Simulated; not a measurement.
GaSb:
Space group P6₃mc (No. 186); a = 4.313 Å, b = 4.313 Å, c = 14.155 Å, α = 90.00°, β = 90.00°, γ = 120.00°

| atom | site | symmetry | x | y | z |
|---|---|---|---|---|---|
| Ga | 2b | 3m. | 0.3333 | 0.6667 | 0.4998 |
| Sb | 2b | 3m. | 0.6667 | 0.3333 | 0.1878 |
| Ga | 2a | 3m. | 0.0000 | 0.0000 | 0.2505 |
| Sb | 2a | 3m. | 0.0000 | 0.0000 | 0.4370 |

Relaxed with PBEsol.

Task: Which orbitals make up the states near the Fermi level in PBEsol in a plane-wave PAW code?

Result: Within 0.5 eV of the Fermi level: Sb 5p 71 %, Ga 4p 24 %. Projections are on Löwdin-orthogonalised atomic valence shells; empty p or d shells of many metals are not among them.

Task: Tabulate the density of states.

Result: States/eV per cell of 8 atoms, in 0.25 eV bins, energy from the Fermi level.

```
E (eV)  total  Sb 5p  Ga 4p  Ga 4s
------  -----  -----  -----  -----
-7.85    0.00   0.00   0.00   0.00
-7.60    0.00   0.00   0.00   0.00
-7.35    0.00   0.00   0.00   0.00
-7.10    0.00   0.00   0.00   0.00
-6.85    2.49   0.98   0.06   1.40
-6.60    5.78   2.22   0.33   2.93
-6.35    4.66   1.76   0.44   2.06
-6.10    4.56   1.72   0.51   1.83
-5.85    2.47   0.92   0.26   0.97
-5.60    2.23   0.83   0.25   0.82
-5.35    1.69   0.63   0.19   0.60
-5.10    1.41   0.53   0.16   0.48
-4.85    1.17   0.44   0.13   0.39
-4.60    0.99   0.37   0.11   0.32
-4.35    0.83   0.32   0.10   0.26
-4.10    0.79   0.32   0.12   0.22
-3.85    2.76   1.39   1.01   0.21
-3.60    5.01   2.64   1.94   0.25
-3.35    3.95   2.10   1.46   0.23
-3.10    5.86   3.18   2.20   0.28
-2.85    5.01   2.77   1.87   0.22
-2.60    5.05   2.88   1.87   0.17
-2.35    6.74   3.95   2.48   0.17
-2.10    5.80   3.44   2.07   0.16
-1.85    7.58   4.64   2.67   0.14
-1.60    6.36   3.99   2.17   0.10
-1.35    5.01   3.21   1.64   0.07
-1.10    3.16   2.08   0.99   0.04
-0.85    2.17   1.47   0.64   0.03
-0.60    1.41   1.00   0.39   0.01
-0.35    0.84   0.62   0.20   0.00
-0.10    0.21   0.16   0.04   0.00
0.15     0.00   0.00   0.00   0.00
0.40     0.08   0.02   0.02   0.03
0.65     1.04   0.26   0.27   0.29
0.90     2.50   0.70   0.67   0.64
1.15     4.22   1.30   1.10   1.06
1.40     5.86   1.89   1.52   1.42
1.65     6.25   2.14   1.66   1.38
1.90     4.44   1.62   1.10   0.97
2.15     4.74   1.70   1.30   0.91
2.40     3.05   1.01   0.95   0.47
2.65     4.94   1.16   2.40   0.42
2.90     6.85   1.45   3.52   0.47
3.15     3.65   0.96   1.80   0.23
3.40     6.13   1.60   3.12   0.28
3.65     7.09   1.93   3.51   0.32
3.90     6.08   1.65   2.95   0.23
4.15     6.07   1.65   2.88   0.21
4.40     5.84   1.57   2.65   0.22
4.65     5.85   1.58   2.64   0.22
4.90     4.06   1.07   1.74   0.15
```

Space group P6_3mc. The start of the workflow was typed in or built on a structure type; the Crystallography Open Database copy checked does not list it. It is not the phase usual at ambient conditions (space group No. 216). Symmetry was held in the PBEsol relaxation; of distortions, only those at the zone centre were tested. Spin–orbit coupling is left out wherever it is not named.

Potentials: the earlier of the program's two PAW sets. The files were generated under PBE; for other functionals the program regenerates the frozen cores, and for LDA and PBEsol the local potential too.
